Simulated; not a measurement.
SiO$_{2}$ (P6_3/mmc), relaxed with PBE (plane waves, PAW): a = 2.6244 Å, b = 2.6244 Å, c = 11.6525 Å, α = 90.00°, β = 90.00°, γ = 120.00°.

- gap (eV): 3.19
- ΔH_f (eV/atom): -1.69

The same phase is relaxed and computed with PBE+D3(BJ) in the same code. What are the cell and these values now?

a = 2.6128 Å, b = 2.6128 Å, c = 9.8788 Å, α = 90.00°, β = 90.00°, γ = 120.00°.

- gap (eV): 3.13
- ΔH_f (eV/atom): -1.73

Not the usual ambient phase: SiO2, P6_3/mmc (Si on 2c, O on 4f). Weakly bound layers, chains or molecules computed without a dispersion correction, so cells and soft constants are ill determined: SiO2, P6_3/mmc (Si on 2c, O on 4f) with PBE. Unstable at this level: SiO2, P6_3/mmc (Si on 2c, O on 4f) with PBE+D3(BJ). All cells were relaxed under the symmetry of their starts (and spin orders); stability against distortions was not tested throughout.

Potentials: the later of the program's two PAW sets.

The program is a plane-wave DFT code.

Formation energies count from the lowest solids of the elements computed at the same level, not from gases.
